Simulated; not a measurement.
An input:

Input:
```yaml
crystal:
  lattice:
    - [11.7093287865, 0.0, 0.0]
    - [0.0, 4.1258347755, 0.0]
    - [0.0, 0.0, 4.7054277371]
  atoms:
    - { symbol: Sn, position: [0.6203977851, 0.75, 0.3759057892] }
    - { symbol: Sn, position: [0.3796022149, 0.25, 0.6240942108] }
    - { symbol: Sn, position: [0.8796022149, 0.25, 0.8759057892] }
    - { symbol: Sn, position: [0.1203977851, 0.75, 0.1240942108] }
    - { symbol: Se, position: [0.1483466484, 0.25, 0.5095979917] }
    - { symbol: Se, position: [0.8516533516, 0.75, 0.4904020083] }
    - { symbol: Se, position: [0.3516533516, 0.75, 0.0095979917] }
    - { symbol: Se, position: [0.6483466484, 0.25, 0.9904020083] }
kpoints:
  mp_grid: { grid: [3, 7, 6] }
hamiltonian:
  xc: r2scan
  pseudopotentials: { paw: { folder: ./paw }, kind: paw }
scf:
  occupations: { method: gaussian, width: 0.01 }
relax:
  f_tol: 0.01
  max_steps: 60
  cell: { stress_tol: 0.008 }
output: { eigenvalues: true }
```

Problem. How many symmetry operations and irreducible k-points will the run report?

Solution. 8 operations, 32 of 126 k-points.

Problem. With a cutoff of 500 eV, how many plane waves at Γ?

Solution. 5825.

It took around 12 core-minutes (rough) on shared server cores.

Space group Pnma. The r²SCAN relaxation kept the symmetry of its start. A crystal of weakly bound layers computed without a dispersion correction: the cell and the soft elastic constants depend strongly on that. Spin–orbit coupling is left out wherever it is not named.

Potentials: the earlier of the program's two PAW sets. The files were generated under PBE; for other functionals the program regenerates the frozen cores, and for LDA and PBEsol the local potential too.

The program is a plane-wave DFT code.
